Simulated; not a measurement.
AgI:
```
CELL_PARAMETERS angstrom
      4.65026     0.00000     0.00000
     -2.32513     4.02724     0.00000
      0.00000     0.00000     7.59545
ATOMIC_POSITIONS crystal
  Ag 0.33333 0.66667 0.00238
  Ag 0.66667 0.33333 0.50238
  I  0.33333 0.66667 0.37752
  I  0.66667 0.33333 0.87752
```

Relaxed with r²SCAN.

Problem. Give the Bader charges and basin volumes of the independent atoms, the unnamed program at the r²SCAN level (PAW).

Solution. 

```csv
atom,Bader charge (e),Bader volume (Å³)
Ag1,+0.35,25.6
I3,-0.35,44.3
```

Space group P6_3mc (wurtzite). The r²SCAN relaxation kept the symmetry of its start. The run is not spin-polarised. Spin–orbit coupling is left out wherever it is not named.

Potentials: the earlier of the program's two PAW sets. The files were generated under PBE; for other functionals the program regenerates the frozen cores, and for LDA and PBEsol the local potential too.
